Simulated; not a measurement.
**Is this Fe3Co2 stable against decomposition?**

Theory: DFT PBE, scalar-relativistic, plane waves, PAW. All cells share a 420 eV cutoff and Γ-centred k meshes spaced at most about 0.3 Å⁻¹ (about 0.25 or finer for metals, 2π included). Spin is collinear.

Energies over the elements count from the elements' standard structures at the same level, with no fitted energy shifts.

Temperature and zero-point effects are left out. Another magnetic order may lie lower.

The competitors are the elements and 8 reference phases of this chemical system (from databases or known types: Fe13Co3, Fe15Co, Fe3Co, Fe5Co3, Fe7Co, Fe9Co7, FeCo, FeCo3), relaxed at the same level; other known phases may be missing.

The candidate was reached from: Fe and Co ordered on hcp sites.

```
Fe Co
1.0
     2.50625    0.00000    0.00000
    -1.25313    2.17048    0.00000
     0.00000    0.00000   21.17581
Fe Co
6 4
Direct
  0.33333 0.66667 0.00000
  0.33333 0.66667 0.19823
  0.33333 0.66667 0.39679
  0.33333 0.66667 0.60321
  0.33333 0.66667 0.80177
  0.66667 0.33333 0.50000
  0.66667 0.33333 0.09909
  0.66667 0.33333 0.29726
  0.66667 0.33333 0.70274
  0.66667 0.33333 0.90091
```

The lowest competing mixture at this composition:

```json
{"phase": "Fe5Co3", "space group": "Im-3m (No. 229)", "source": "Materials Project", "share of atoms": "0.6000", "ΔE_f (eV/atom)": "-0.067"}
{"phase": "Fe9Co7", "space group": "Pm-3m (No. 221)", "source": "Materials Project", "share of atoms": "0.4000", "ΔE_f (eV/atom)": "-0.067"}
```

Q: What are the hull's energy here, the candidate's formation energy and its margin?

A: The hull lies at -0.067 eV/atom, the weighted sum of the last column. The candidate has 0.133 eV/atom, which is 0.20 eV/atom above it. The candidate matches no cell in the subsets of the Crystallography Open Database and the Materials Project at hand. A phase this far over the hull is unlikely to be made. It carries parallel moments up to 2.5 μB.
